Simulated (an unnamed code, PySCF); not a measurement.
Problem. Name substances whose values fall in all of these windows: orbital gap 17 to 22 eV (HF/def2-TZVP, PySCF); atomisation energy 680 to 860 kcal/mol (CCSD(T)/CBS(cc-pVTZ,cc-pVQZ) + [CCSDT(Q) - CCSD(T)]/cc-pVDZ + core + X2C, the unnamed code); mean static polarisability 22 to 35 bohr³ (PBE/def2-TZVP, PySCF).

Solution. This is not unique; one that fits is 

| substance | orbital gap | atomisation energy | mean static polarisability | conditions |
|---|---|---|---|---|
| C2H3F3 (SMILES CC(F)(F)F) | 19.19 eV | 762.4 kcal/mol | 28.5 bohr³ | gas phase, geometry B3LYP-D3(BJ)/def2-SVP for gap and polarisability, B3LYP-D3(BJ)/def2-TZVP for the atomisation energy; the latter electronic, to ground-state atoms. No spin-orbit coupling |

Stability and synthesis are not judged here.
